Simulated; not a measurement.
AlN:
```
AlN
1.0
    5.32835     0.00000     0.00000
    0.00000     5.32835     0.00000
    0.00000     0.00000     5.32835
Al N
6 6
Direct
  0.25000   0.50000   0.00000
  0.75000   0.50000   0.00000
  0.00000   0.25000   0.50000
  0.00000   0.75000   0.50000
  0.50000   0.00000   0.25000
  0.50000   0.00000   0.75000
  0.50000   0.25000   0.00000
  0.50000   0.75000   0.00000
  0.00000   0.50000   0.25000
  0.00000   0.50000   0.75000
  0.25000   0.00000   0.50000
  0.75000   0.00000   0.50000
```

Relaxed with r²SCAN.

Question: Give charges and volumes of the independent atoms from Bader basins, r²SCAN (plane waves, PAW).

Answer: 

```tsv
atom	Bader charge (e)	Bader volume (Å³)
Al1	+2.49	4.0
N7	-2.49	21.0
```

Space group Pm-3n. The start of the workflow was typed in or built on a structure type; neither database checked (COD, Materials Project) lists it. It is not the phase usual at ambient conditions (wurtzite, space group No. 186). The cell was relaxed with r²SCAN under the symmetry of its start; whether a distortion lowers the energy is not shown.

Potentials: the earlier of the program's two PAW sets. The files were generated under PBE; for other functionals the program regenerates the frozen cores, and for LDA and PBEsol the local potential too.
